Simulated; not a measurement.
# AcSe in the NiAs-type structure

Computed with an electronic-structure code (plane waves, PAW, 600 eV cutoff): PBE, scalar-relativistic, no spin polarisation, Γ-centred 10×10×4 mesh, 0.05 eV Gaussian smearing; PAW files: the program's generated set soft_2.

```xyz
4
Lattice="4.2941 0.0000 0.0000 -2.1471 3.7188 0.0000 0.0000 0.0000 8.0892" Properties=species:S:1:pos:R:3 pbc="T T T"
Ac    0.0000    0.0000    0.0000
Ac    0.0000    0.0000    4.0446
Se    0.0000    2.4792    2.0223
Se    2.1471    1.2396    6.0669
```

The structure was built from a prototype; whether the compound forms in it isn't claimed.

Cell and atoms are those of this level's equilibrium.

The cell has space group P6_3/mmc (read at 0.01 Å). In it the stress is 0.02, 0.02, -0.04, 0.00, 0.00, 0.00 GPa and the largest force component 0.000 eV/Å. Each change below starts from this cell, without further relaxation. Stress is in GPa, positive in compression, in the order xx, yy, zz, yz, xz, xy; energies are counted from the cell above and are free energies with the smearing's entropy, which match forces and stress in a metal.

Q: One atom was moved along a Cartesian axis, and these forces appeared. Which atom, and about how far?
| atom | Fx (eV/Å) | Fy | Fz |
| --- | --- | --- | --- |
| Ac1 | 0.383 | -0.087 | 0.087 |
| Ac2 | 0.383 | -0.087 | -0.087 |
| Se3 | 0.081 | 0.002 | 0.000 |
| Se4 | -0.847 | 0.173 | 0.000 |

A: Atom 4 (Se) is moved by 0.20 Å along x; the energy changes by 84.5 meV per cell.

Q: What happens when atom 2 (Ac) is moved by 0.05 Å along y?

A: The energy changes by 4.6 meV per cell, and the force on it along the shift is -0.184 eV/Å (−F/u = 3.67 eV/Å²). Stress: 0.03, 0.04, -0.01, -0.02, 0.00, 0.00.
```
atom  Fx (eV/Å)      Fy      Fz
 Ac1      0.000  -0.007   0.000
 Ac2      0.000  -0.184   0.000
 Se3      0.000   0.100  -0.006
 Se4      0.000   0.090   0.005
```
In a harmonic crystal the energy would rise by −½F·u = ½ × 3.67 × 0.05² eV = 4.6 meV, which matches.

Q: A single strain component, atoms carried along, gave the stress -0.20, -0.86, -0.52, 0.00, 0.00, 0.00. Which component, and about how large?

A: An engineering strain of 1 % in yy; the energy changes by 3.4 meV per cell.

Q: What stress follows from an engineering strain of -2 % in yz, atoms carried along?

A: 0.04, 0.06, 0.00, 0.84, 0.00, 0.00 GPa; the energy changes by 6.8 meV per cell.
The change of the stress over the strain gives a clamped-atom stiffness of about 42 GPa for this component.
In a harmonic crystal the energy would rise by V(½Cε² − σ₀ε), with σ₀ the stress of the unstrained cell, = 6.8 meV, which matches.

For elements this heavy, spin–orbit coupling would shift levels and gaps; it isn't included here.

Time and hardware: 5 timed runs behind this (PBE single point; inputs of 4 atoms) took 43 to 97 s of wall time each (median 84 s), on 2 threads of Arm Neoverse V2 (where recorded). Some hosts were shared with other jobs. The program was a development build.
